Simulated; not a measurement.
# Cm2Se (antiCdI2 structure)

Method: PBEsol, scalar-relativistic; collinear spin; PAW, 420 eV, 10×10×6 k-mesh, Gaussian smearing of 0.05 eV. The datasets are the program's generated set soft_2.

```
Cm Se
1.0
     3.82075    0.00000    0.00000
    -1.91038    3.30887    0.00000
     0.00000    0.00000    6.56155
Cm Se
2 1
Direct
  0.33333 0.66667 0.28638
  0.66667 0.33333 0.71362
  0.00000 0.00000 0.00000
```

The cell came from substitution into a structure type; whether the compound takes it is for experiment to say.

Magnetic state: ferromagnetic, site spin moments Cm 6.78 μB.

Path: Γ–M–K–Γ–A–L–H–A | L–M | H–K, with Γ = (0.000, 0.000, 0.000), M = (0.500, 0.000, 0.000), K = (0.333, 0.333, 0.000), A = (0.000, 0.000, 0.500), L = (0.500, 0.000, 0.500), H = (0.333, 0.333, 0.500) in reciprocal vectors of the calculation's cell.

Is it a metal or an insulator, and if it has a gap, where are the band edges on this path?

A metal: bands cross the Fermi level.

Levels between -4 and 4 eV from the Fermi level at the path's named points:
```tsv
point	spin	below E_F (eV)	above E_F (eV)
Γ	up	-3.84 -3.84 -3.77 -3.34 -3.25 -3.19 -3.19 -3.17 -3.06 -3.06 -3.04 -3.04 -2.99 -2.88 -2.87 -1.91 -1.91	0.76 0.81 1.02 1.02 1.97 1.97 2.28 2.28
Γ	down	-2.87 -2.87 -2.52 -0.16	0.05 0.50 0.58 0.58 0.60 0.67 0.67 0.68 0.68 1.05 1.07 1.27 1.27 2.30 2.39 2.39 2.43 3.31 3.31 3.52 3.52
M	up	-3.94 -3.32 -3.19 -3.17 -3.15 -3.10 -3.07 -3.02 -3.02 -2.98 -2.97 -2.93 -2.93 -2.90 -2.66 -2.08 -0.68	0.36 1.72 3.17 3.45
M	down	-3.33 -1.19	0.20 0.43 0.49 0.55 0.57 0.62 0.64 0.77 0.82 0.84 0.87 0.89 0.92 0.95 1.17 2.10 3.02
K	up	-3.22 -3.18 -3.18 -3.14 -3.14 -3.09 -3.07 -3.07 -3.05 -2.95 -2.95 -2.91 -2.91 -2.64 -0.87 -0.68 -0.68	1.74 1.74 3.19 3.67
K	down	-3.87 -0.07	0.31 0.31 0.47 0.49 0.49 0.64 0.64 0.74 0.89 0.89 0.92 0.92 0.94 1.06 1.11 1.11 3.07 3.07
A	up	-3.83 -3.83 -3.39 -3.33 -3.19 -3.19 -3.19 -3.13 -2.99 -2.99 -2.98 -2.98 -2.88 -2.87 -2.27 -2.27 -2.02 -0.45	0.82 0.82 2.31 2.33 3.28 3.28 3.30 3.30 3.78 3.78
A	down	-2.90 -2.90 -1.05 -0.54	0.22 0.29 0.51 0.51 0.66 0.75 0.75 0.80 0.80 0.99 0.99 1.05 1.07 1.71 1.99 1.99 3.12 3.64
L	up	-3.94 -3.23 -3.18 -3.18 -3.17 -3.16 -3.15 -3.11 -3.06 -3.03 -2.99 -2.98 -2.97 -2.88 -2.20 -1.58 -0.38	0.03 0.18 1.47
L	down	-3.26 -0.59 -0.19	0.01 0.57 0.57 0.58 0.61 0.64 0.69 0.85 0.87 0.88 0.92 0.98 1.24 1.29 1.83 1.88 2.95
H	up	-3.21 -3.21 -3.18 -3.15 -3.15 -3.12 -3.07 -3.07 -2.95 -2.95 -2.91 -2.91 -2.90 -2.89 -0.66 -0.28 -0.28	2.40 2.79 2.79 3.98 3.98
H	down	-3.95 -0.01	0.44 0.44 0.49 0.49 0.51 0.59 0.59 0.61 0.89 0.89 0.92 0.92 0.97 1.24 1.47 1.47 3.66 3.98 3.98
```

It took about 120 core-seconds on a shared host.

Without a U the 5f levels of Cm lie too near the Fermi level, so their share of the states there, and what hangs on it, is overstated. Spin–orbit coupling, which matters for such heavy elements, is left out. The run wasn't fully tested for a lower electronic state. The program found that the saved state from which it went on wasn't the lowest. Site moments are of spin, integrated over atomic spheres. Only parallel moments were tried, so the real magnetic order may be another.
